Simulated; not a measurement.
# How far is this TaAl4 from the hull?

Computed with an electronic-structure code, DFT PBE, scalar-relativistic, plane waves, PAW. All cells share a 420 eV cutoff and Γ-centred k meshes spaced at most about 0.3 Å⁻¹ (about 0.25 or finer for metals, 2π included). No spin polarisation.

Energies over the elements count from the elements' standard structures at the same level, with no fitted energy shifts.

These are static total energies at zero pressure. Spin–orbit coupling, which can matter for Ta, is left out.

The competitors are the elements and 3 reference phases of this chemical system (from databases or known types: Ta2Al, Ta5Al3, TaAl3), relaxed at the same level; other known phases may be missing.

The candidate was reached from: random cell.

```cif
data_structure
_symmetry_space_group_name_H-M 'P 1'
_symmetry_Int_Tables_number 1
_cell_length_a 5.2826
_cell_length_b 5.2826
_cell_length_c 5.2826
_cell_angle_alpha 109.471
_cell_angle_beta 109.471
_cell_angle_gamma 109.471
_cell_volume 113.48
loop_
_atom_site_label
_atom_site_type_symbol
_atom_site_fract_x
_atom_site_fract_y
_atom_site_fract_z
_atom_site_occupancy
Ta1 Ta 0.00000 0.00000 0.00000 1
Al1 Al 0.50000 0.50000 0.50000 1
Al2 Al 0.00000 0.00000 0.50000 1
Al3 Al 0.00000 0.50000 0.00000 1
Al4 Al 0.50000 0.00000 0.00000 1
```

The lowest competing mixture at this composition:

| phase | space group | source | share of atoms | ΔE_f (eV/atom) |
| --- | --- | --- | --- | --- |
| Al | - | element | 0.2000 | 0.000 |
| TaAl3 | I4/mmm (No. 139) | COD | 0.8000 | -0.314 |

Question: What are the hull's energy here, the candidate's formation energy and its margin?

Answer: The hull lies at -0.251 eV/atom, the weighted sum of the last column. The candidate has 0.264 eV/atom, which is 0.52 eV/atom above it. The candidate matches no cell in the subsets of the Crystallography Open Database and the Materials Project at hand. A phase this far over the hull is unlikely to be made. Shaken at random and relaxed again it fell by 9 meV/atom, so it probably isn't a firm minimum.
